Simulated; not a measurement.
CsHgF3 (cubic perovskite, Pm-3m) at seven volumes, DFT-PBE with PAW potentials, scaled uniformly. One pressure is withheld.

| V (Å³/atom) | P (GPa) | gap on the k-mesh (eV) |
|---|---|---|
| 18.506 | 5.82 | 0.66 |
| 19.116 | 3.51 | 0.67 |
| 19.726 | 1.59 | 0.67 |
| 20.336 | 0.00 | 0.67 |
| 20.947 | -1.33 | 0.67 |
| 21.557 | -2.44 | 0.67 |
| 22.167 | ? | 0.66 |

Question: Fit the shown pressures and predict the withheld one.

Answer: P = (3/2)B₀(x^(7/2) − x^(5/2))[1 + (3/4)(B′ − 4)(x − 1)] with x = (V₀/V)^(2/3). Least squares on the six rows gives V₀ = 20.335 Å³/atom, B₀ = 48.5 GPa, B′ = 5.12. At V = 22.167, x = 0.9441 and P = -3.36 GPa. The run itself gave -3.35 GPa.

The workflow started from an entry of the Crystallography Open Database (COD). Whether it is the stable phase at ambient conditions was not checked. The cell was relaxed with PBE under the symmetry of its start; its stability against distortions is not shown here. Spin–orbit coupling is left out wherever it is not named.

Potentials: the later of the program's two PAW sets.
